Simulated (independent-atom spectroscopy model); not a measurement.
Calculated: angle-resolved photoelectron peak ratio of a uniform film on a substrate, with effective attenuation lengths from TPP-2M inelastic mean free paths (nominal band gaps) corrected for elastic scattering by the single-scattering albedo, Dirac-Hartree-Slater cross sections, magic-angle geometry in the dipole approximation. Angles are from the surface normal. Film AlAs (3.43 g/cm³) on InP (4.81 g/cm³), photon energy 1253.6 eV, peaks As 3p3/2 (film) and In 3d5/2 (substrate).

Attenuation lengths: 2.26 nm for the film peak in the film, 1.73 nm for the substrate peak in the film and 1.61 nm in the substrate.

Task: The model is R = R∞·[1 − exp(−d/(L_f cos θ))]/exp(−d/(L_s cos θ)), with L_f and L_s the lengths of the film and substrate peaks in the film, and R∞ = 0.2658 the ratio of the two bulk signals. How thick is the film?

```csv
emission angle (°),film/substrate ratio
0,0.643
10,0.662
20,0.725
30,0.855
40,1.11
45,1.33
50,1.68
55,2.25
```

Result: d = 2.3 nm. At normal emission 1 − exp(−d/L_f) = 0.639 and exp(−d/L_s) = 0.264, which gives R ≈ 0.643.
